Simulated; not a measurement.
Here is the system:

GaN:
```
CELL_PARAMETERS angstrom
      0.00000     2.10995     2.10995
      2.10995     0.00000     2.10995
      2.10995     2.10995     0.00000
ATOMIC_POSITIONS crystal
  Ga 0.00000 0.00000 0.00000
  N  0.50000 0.50000 0.50000
```

This is the PBEsol-relaxed structure.

### Question
All from plane-wave PAW PBEsol, unless another level is named. Give the HSE06 gap on the PBEsol cell.

### Answer
1.88 eV.

### Question
What about the formation energy from the elements (no fitted shifts)?

### Answer
-0.15 eV/atom.

### Question
What about the hole effective mass with spin–orbit coupling?

### Answer
0.28, 1.1, 4.3 mₑ (principal values).

### Question
Next, the valence-band maximum?

### Answer
on the K–Γ line, 53 % of the way from K.

### Question
Next, the weight of the valence-edge state by species (Voronoi cells)?

### Answer
N 90 %, Ga 10 %.

Space group Fm-3m (rock salt). This is a known high-pressure phase of the composition, computed here at zero pressure and temperature. The cell was relaxed with PBEsol under the symmetry of its start; whether a distortion lowers the energy is not shown. The references are the lowest solids computed at this level, not always the standard phases (solids in place of the gases). Scalar-relativistic: spin–orbit coupling is off unless named, which matters more the heavier the elements.

Potentials: the earlier of the program's two PAW sets. The files were generated under PBE; for other functionals the program regenerates the frozen cores, and for LDA and PBEsol the local potential too.
